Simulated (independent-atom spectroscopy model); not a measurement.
# LiNbF₆: electron-excited X-ray lines

Material: LiNbF₆, density 3.44 g/cm³ (from a DFT-relaxed cell). Calculated thin-foil intensities (RBEB ionisation, xraylib yields and rates) for an ideal detector. Only a fixed set of main lines is modelled (Kα, Kβ; from Sc Lℓ, Lη, Lα, Lβ1-4,6,15, Lγ1-3; from Gd Mα and Mβ, which are rough), and Siegbahn partners within 80 eV are merged at their weighted mean. Lines under 0.5 % are left out.

Conditions: 100 keV beam, spectrum up to 20 keV.

Peaks as energy (keV) (assignment, relative intensity): 0.677 (F Kα1,2, 100.0), 1.902 (Nb Lℓ, 1.1), 2.166 (Nb Lα1,2, 29.8), 2.257 (Nb Lβ1, 10.7), 2.329 (Nb Lβ3,4, 2.4), 2.367 (Nb Lβ2,15, 0.73), 16.521 (Nb Kα2, 3.8), 16.615 (Nb Kα1, 7.2), 18.617 (Nb Kβ1,3, 1.8).

No peak is listed for Li: its lines are not excited, lie outside the range or fall under the cut.
